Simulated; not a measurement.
A run. Input:

Input:
```yaml
crystal:
  lattice:
    - [2.941272326, 0.0, 0.0]
    - [-1.470636163, 2.5472165538, 0.0]
    - [0.0, 0.0, 41.0]
  periodic: [true, true, false]
  atoms:
    - { symbol: O, position: [0.6666666667, 0.3333333333, 0.4075408024] }
    - { symbol: Mo, position: [0.3333333333, 0.6666666667, 0.436751301] }
    - { symbol: C, position: [0.6666666667, 0.3333333333, 0.4683637512] }
    - { symbol: Ti, position: [0.0, 0.0, 0.5] }
    - { symbol: C, position: [0.3333333333, 0.6666666667, 0.5316362488] }
    - { symbol: Mo, position: [0.6666666667, 0.3333333333, 0.563248699] }
    - { symbol: O, position: [0.3333333333, 0.6666666667, 0.5924591976] }
kpoints:
  mp_grid: { grid: [24, 24, 1] }
basis: { xc_grid: 2 }
hamiltonian:
  xc: pbe
  pseudopotentials: { kind: paw }
scf:
  occupations: { method: gaussian, width: 0.05 }
relax:
  f_tol: 0.002
  max_steps: 80
  cell: { stress_2d_tol: 0.01 }
output:
  eigenvalues: true
```

Output (shortened):

```
Relaxation: its limit of steps is 80 (relax.max_steps)
Pseudopotentials: kind: paw
Pseudopotential: O, paw, valence charge 6
Pseudopotential: Mo, paw, valence charge 14
Pseudopotential: C, paw, valence charge 4
Pseudopotential: Ti, paw, valence charge 12
Functional definition: PBE
Crystal: 7 atoms, lattice volume = 307.174 Å³
Basis set: ecut = 420 eV, 5909 PW (Γ), exchange–correlation on 40×40×576 points (8 copies of the dense FFT grid, shifted against one another)
Bands: 37, of which v1, the nominal top of the filled ones, is band 30 counted from 1 (29 counted from 0)
Symmetry: 12 space group operations
Space group: P-3m1 (ITA 164), of the structure as read, at distance tolerance 6.7e-5 Å
k-points: 61 of 576
Initial wavefunctions: pseudopotential atomic-orbital guess
Eigensolver: davidson
Functional: x = pbe(κ = 0.804, μ = 0.2195149727645171), c = pbe(β = 0.06672455060314922)
all-band conjugate gradients solve this SCF's bands
SCF 1 converged in 13 iterations: F = -14051.136366 eV  dr2 = 2.03e-9
relax step   1: F+E_penalty+E_count = -14051.13636588 eV  Δ(F+E_penalty+E_count) = +0.000e0 eV  max|allowed force component| = 2.454e-3 eV/Å  Δτ_max = 0.0000 Å  P = +0.011 N/m  Ω = 307.174 Å³  fix = [c, alpha, beta]  reactions: c +0.000 N/m  (13 SCF iters, …
density extrapolation: transplant  |δρ|_rms = 3.558e-2 e/Å³  SAD shift = 2.034e-4 e/Å³
Crystal: 7 atoms, lattice volume = 307.174 Å³
Initial density: handed on by an earlier stage of this run
Initial wavefunctions: those handed on with the density
SCF 2 converged in 7 iterations: F = -14051.136366 eV  dr2 = 9.55e-11
relax step   2: F+E_penalty+E_count = -14051.13636625 eV  Δ(F+E_penalty+E_count) = -3.702e-7 eV  max|allowed force component| = 4.105e-4 eV/Å  Δτ_max = 0.0002 Å  P = +0.004 N/m  Ω = 307.174 Å³  energy of the carried Pulay correction = +8.575e-9 eV  fix = [c, …
Crystal: 7 atoms, lattice volume = 307.174 Å³
Initial wavefunctions: pseudopotential atomic-orbital guess (no wavefunctions were taken with the density)
SCF 3 converged in 10 iterations: F = -14051.136366 eV  dr2 = 1.88e-13
relax step   3: F+E_penalty+E_count = -14051.13636625 eV  Δ(F+E_penalty+E_count) = +2.801e-10 eV  max|allowed force component| = 4.123e-4 eV/Å  Δτ_max = 0.0000 Å  P = +0.004 N/m  Ω = 307.174 Å³  fix = [c, alpha, beta]  reactions: c +0.000 N/m  stress off …
SCF converged after 10 iterations
Free energy (F): -14051.136366 eV
Harris-Foulkes:  -14051.136366 eV  (|F-HF|=1.46e-10)
Internal energy: -14051.136154 eV  (E = F + TS)
E sigma→0 (E₀):  -14051.136260 eV
Entropy (-TS):   -0.000213 eV (-0.030 meV/atom)
Fermi energy:    -7.018010 eV
--- Per-component energies (eV) ---
  E_band       = -1645.899571
  E_kinetic    = 1683.872856
  E_local      = -321630.649942  (includes V_loc(G=0)·N_el)
  E_nonlocal   = 435.897038
  E_hartree    = 159646.977488
  E_xc         = -711.193023
  E_vxc        = -891.626177  (∫ρ·V_xc dr)
  E_paw        = -7960.242178  (= ΣΔE_a)
  E_vpaw       = -537.353269  (= ΣTr[D̂ρ^β])
  E_aug_tail   = 0.005066  (compensation charges beyond the density's cutoff)
  E_ewald      = 154484.196541
  E_smearing   = -0.000213  (= −TS)
  E_closure    = 0.000000  (closes the sum)
  Σ components = -14051.136366   (vs F -14051.136366, Δ=0.00e0)
--- Forces (eV/Å), atoms counted from 1 ---
  atom   1  O      0.00000000     0.00000000     0.00029652
  atom   2  Mo     0.00000000     0.00000000     0.00041234
  atom   3  C      0.00000000     0.00000000     0.00015151
  atom   4  Ti     0.00000000     0.00000000     0.00000000
  atom   5  C      0.00000000     0.00000000    -0.00015151
  atom   6  Mo     0.00000000     0.00000000    -0.00041234
  atom   7  O      0.00000000     0.00000000    -0.00029652
  max |Σ_I F_I| component: 1.85e-17 eV/Å
--- 2D stress c σ (N/m, compression-positive) ---
        0.003765       0.000000       0.000000
        0.000000       0.003765       0.000000
        0.000000       0.000000       0.000000
  P = ½ c Tr σ = 0.0038 N/m
  The stress holds the Pulay correction. Without it, at fixed plane waves: P = -0.4676 N/m
  The stress includes an estimate of the error left by incomplete SCF convergence (largest component 0.0000 N/m; it does not cover the PAW one-centre terms).
--- Band table (eV; the first three rows and the last of 61) ---
  k-point 0: bands = ["-68.8799", "-68.8798", "-64.4670", "-43.0527", "-43.0354", "-42.5896", "-42.5896", "-42.5896", "-42.5896", "-40.8254", "-40.4683", "-40.4683", "-25.7603", "-25.7517", "-19.9003", "-18.4143", "-14.2730", "-13.0607", "-11.8001", …
  k-point 1: bands = ["-68.8782", "-68.8781", "-64.4657", "-43.0496", "-43.0326", "-42.6044", "-42.6043", "-42.5928", "-42.5927", "-40.8237", "-40.4777", "-40.4704", "-25.7498", "-25.7417", "-19.8745", "-18.4099", "-14.2356", "-13.0397", "-11.8426", …
  k-point 2: bands = ["-68.8731", "-68.8730", "-64.4618", "-43.0404", "-43.0244", "-42.6477", "-42.6472", "-42.6020", "-42.6019", "-40.8188", "-40.5050", "-40.4764", "-25.7199", "-25.7129", "-19.7979", "-18.3969", "-14.1278", "-12.9809", "-11.9566", …
  k-point 60: bands = ["-68.7641", "-68.7641", "-64.3788", "-43.2169", "-43.2169", "-43.1025", "-43.0983", "-42.8424", "-42.8424", "-40.8344", "-40.8344", "-40.7187", "-25.2589", "-25.2589", "-17.8101", "-17.8101", "-13.8010", "-13.4352", "-12.4154", …
  band table: 37 of 37 bands, residual norms ≤ 1.0e-3 eV
--- Relaxed structure (2 steps of the walk, 2 accepted, 1 SCFs on fresh bases) ---
  F+E_penalty+E_count = -14051.13636625 eV   max|allowed force component| = 4.123e-4 eV/Å   (the final SCF, on the basis selected at the relaxed cell)
to start a new deck from the relaxed geometry:
  cell:  # Å, volume = 307.1743 Å³
    - [2.9412722688081927, 0.0, 6.362477812561107e-87]
    - [-1.4706361344040964, 2.547216504234587, 2.1306608358158058e-86]
    - [8.86900502232412e-86, 3.941564121634083e-85, 41.0]
  atoms:
    - { symbol: O, position: [0.6666666666666666, 0.3333333333333333, 0.40753576245185014] }
    - { symbol: Mo, position: [0.3333333333333333, 0.6666666666666666, 0.43674655588412586] }
    - { symbol: C, position: [0.6666666666666666, 0.3333333333333333, 0.4683631185665968] }
    - { symbol: Ti, position: [0.0, 0.0, 0.5] }
    - { symbol: C, position: [0.3333333333333333, 0.6666666666666666, 0.5316368814334033] }
    - { symbol: Mo, position: [0.6666666666666666, 0.3333333333333333, 0.5632534441158742] }
    - { symbol: O, position: [0.3333333333333333, 0.6666666666666666, 0.5924642375481499] }
```

Cost: about 4 core-minutes (a rough figure) on shared cores.

The layer was typed in or built on a layer type; whether it exists free-standing was not checked. Symmetry was held in the PBE relaxation; its stability against distortions is not shown here. The run is not spin-polarised. No Hubbard U is applied. Scalar-relativistic: spin–orbit coupling is off unless named, which matters more the heavier the elements.

Potentials: the later of the program's two PAW sets.

The program is a plane-wave DFT code.
